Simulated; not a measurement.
Starting cell, NbC (rock salt):

```xyz
2
Lattice="0.0000 2.2409 2.2409 2.2409 0.0000 2.2409 2.2409 2.2409 0.0000" Properties=species:S:1:pos:R:3 pbc="T T T"
C      0.0000     0.0000     0.0000
Nb     2.2409     2.2409     2.2409
```

In this cell atom 1 (C, nearest neighbour Nb at 2.241 Å; its periodic images, 3.2 Å or more away, move with it) is moved by s along Cartesian [110], unit vector (0.707, 0.707, 0.000); all other atoms and the cell stay fixed.

Method: r2SCAN (plane waves to 500 eV, PAW, scalar-relativistic). k mesh 14×14×14 (Γ-centred), Fermi-Dirac smearing 0.05 eV. Energies are smeared free energies. With partly filled bands, energies and forces of such displacements shift with the k mesh and the smearing. NbC is run without spin polarisation. NbC was relaxed with its symmetry unable to fall. The zero of ΔE is the undisplaced structure. The last digit holds for this mesh only.

```json
[
 {"s (Å)": "-0.220", "ΔE (meV/cell)": "247.4"},
 {"s (Å)": "-0.176", "ΔE (meV/cell)": "158.0"},
 {"s (Å)": "-0.132", "ΔE (meV/cell)": "88.2"},
 {"s (Å)": "-0.088", "ΔE (meV/cell)": "withheld"},
 {"s (Å)": "-0.044", "ΔE (meV/cell)": "9.8"},
 {"s (Å)": "0.000", "ΔE (meV/cell)": "0.0"},
 {"s (Å)": "0.044", "ΔE (meV/cell)": "9.8"},
 {"s (Å)": "0.088", "ΔE (meV/cell)": "withheld"},
 {"s (Å)": "0.132", "ΔE (meV/cell)": "88.2"},
 {"s (Å)": "0.176", "ΔE (meV/cell)": "158.0"},
 {"s (Å)": "0.220", "ΔE (meV/cell)": "247.4"}
]
```

Q: Fit an even polynomial form (powers 2, 4, 6) to the given rows and predict ΔE at s = 0.088.

A: Least squares on the 9 given rows: ΔE = (4985)·s² + (5632)·s⁴ + (-62480)·s⁶, in meV/cell with s in Å; root-mean-square residual 0.07 meV/cell. At 0.088 the fit gives 38.9 meV/cell; the calculation gives 38.9 meV/cell, the same to the digits shown. The quadratic term alone would give 38.6 meV/cell.

(For displaced atoms, the force is minus the slope of the energy, and its curvature is a force constant, which sets phonon frequencies.)
